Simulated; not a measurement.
TaAs in space group I4_1md (No. 109; Ta on 4a, As on 4a) at seven volumes, plane-wave PAW PBEsol, shape and atoms relaxed at each. One row is withheld.

| V (Å³/atom) | P (GPa) |
|---|---|
| 15.491 | 21.81 |
| 16.001 | ? |
| 16.512 | 6.15 |
| 17.023 | 0.00 |
| 17.533 | -5.24 |
| 18.044 | -9.71 |
| 18.555 | -13.51 |

### Question
Fit the shown pressures and predict the withheld one.

### Answer
Third-order Birch–Murnaghan: P = (3/2)B₀(x^(7/2) − x^(5/2))[1 + (3/4)(B′ − 4)(x − 1)] with x = (V₀/V)^(2/3). Least squares on the six rows gives V₀ = 17.023 Å³/atom, B₀ = 188.7 GPa, B′ = 4.30. At V = 16.001, x = 1.0421 and P = 13.35 GPa. The run itself gave 13.36 GPa.

The PBEsol relaxation kept the symmetry of its start. The run is not spin-polarised. Scalar-relativistic: spin–orbit coupling is off unless named, which matters more the heavier the elements.

Potentials: the earlier of the program's two PAW sets. The files were generated under PBE; for other functionals the program regenerates the frozen cores, and for LDA and PBEsol the local potential too.
